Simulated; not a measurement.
TlI (CsCl type, Pm-3m), r²SCAN+D4 in a plane-wave PAW code: ε∞ = 6.17, cell volume 76.52 Å³. Infrared-active transverse modes:

| ω_TO (cm⁻¹) | oscillator strength S_xx (e²/amu) |
|---|---|
| 25.2 | 0.06020 |

Compute the static dielectric constant.

Each mode adds (4.921e7/V) S/ω²: 61.05. So ε0 = 67.2.

What LO frequency does the Lyddane–Sachs–Teller relation give?

ω_LO = ω_TO √(ε0/ε∞) = 83 cm⁻¹.

The workflow started from a Materials Project entry (that database holds measured and hypothetical structures alike); the Crystallography Open Database files this formula in space group No. 221, but the cells were not matched. Whether it is the stable phase at ambient conditions was not checked. Symmetry was held in the r²SCAN+D4 relaxation; phonons on a q-mesh show no instability. Scalar-relativistic: spin–orbit coupling is off unless named, which matters more the heavier the elements.

Potentials: the later of the program's two PAW sets.
